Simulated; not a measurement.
TiO$_{2}$:
Space group P2₁/c (No. 14); a = 4.804 Å, b = 4.867 Å, c = 5.041 Å, α = 90.00°, β = 99.88°, γ = 90.00°

```
atom  site  symmetry       x       y       z
----  ----  --------  ------  ------  ------
Ti      4e         1  0.2770  0.0545  0.2146
O       4e         1  0.5536  0.2580  0.0367
O       4e         1  0.0635  0.3222  0.3524
```

Relaxed at zero pressure with DFT-r²SCAN with PAW potentials.

Q: The volume is lowered by 6 % and shape and atoms relax at that volume. What pressure results, and how do the axes share the change?

A: 12.4 GPa; a -2.5 %, b -0.3 %, c -3.4 %; the energy rises by 22 meV/atom.

Q: The gap sampled on the k-mesh is 2.70 eV before. And after?

A: 2.61 eV.

Q: Give the new structure.

A: 
Space group P2₁/c (No. 14); a = 4.682 Å, b = 4.851 Å, c = 4.869 Å, α = γ = 90.00°, β = 99.22°

```tsv
atom	site	symmetry	x	y	z
Ti	4e	1	0.2794	0.0494	0.2110
O	4e	1	0.5618	0.2613	0.0188
O	4e	1	0.0762	0.3516	0.3246
```

The phase is kept; no other phase was compared at this pressure.

Space group P2_1/c. The workflow started from a Materials Project entry (that database holds measured and hypothetical structures alike); the Crystallography Open Database files this formula in space group No. 14, but the cells were not matched. It is not the phase usual at ambient conditions (space group No. 61, 136, 141). The cell was relaxed with r²SCAN under the symmetry of its start; of distortions, only those at the zone centre were tested. The run is not spin-polarised.

Potentials: the earlier of the program's two PAW sets. The files were generated under PBE; for other functionals the program regenerates the frozen cores, and for LDA and PBEsol the local potential too.
